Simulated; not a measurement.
## Energy against volume for SnS2 (CdI2 type)

SnS2 (CdI2 type)

Space group P-3m1 (No. 164); a = 3.6607 Å, b = 3.6607 Å, c = 5.9652 Å, α = 90.00°, β = 90.00°, γ = 120.00°

```
atom  site  symmetry       x       y       z
----  ----  --------  ------  ------  ------
Sn      1a      -3m.  0.0000  0.0000  0.0000
S       2d       3m.  0.3333  0.6667  0.2455
```

Equation-of-state scan: isotropic scaling of the cell above, V₀ being its volume. The atoms relax within the cell's symmetry.

Level of theory: r2SCAN+rVV10 (plane waves to 500 eV, PAW, scalar-relativistic). k mesh 11×11×6 (Γ-centred), Fermi-Dirac smearing 0.05 eV. E stands for the smeared free energy. Stress and pressure are positive under compression. With the shape held, the modulus is that of even scaling; a crystal free to change shape is softer. SnS2 was relaxed with its symmetry unable to fall. The zero of ΔE is the relaxed starting cell.

```
V (Å³/atom)  ΔE (kJ/mol of atoms)  P (GPa)
-----------  --------------------  -------
21.691                       1.30     3.31
22.037                       0.71     2.37
22.384                       0.31     1.51
22.730                       0.08     0.74
23.076                       0.00     0.01
23.422                       0.07    -0.65
23.768                       0.27    -1.27
24.114                       0.60    -1.83
24.460                       1.03    -2.35
```

What the scan shows:

```
Quantity                                                                      Result
---------------------------------------------------------------------  -------------
Pressure at the smallest volume                                             3.31 GPa
Energy cost of the largest compression                                 13.5 meV/atom
Energy cost of the largest expansion                                   10.7 meV/atom
Bulk modulus at fixed cell shape B₀ (third-order Birch-Murnaghan fit)       46.2 GPa
Pressure derivative B₀′ (fit)                                                    4.7
Equilibrium volume of the fit                                          23.08 Å³/atom
Pressure for 5 % compression (fit)                                           2.7 GPa
```

(Under strain, the slope of the energy per volume gives the stress and its curvature an elastic modulus.)
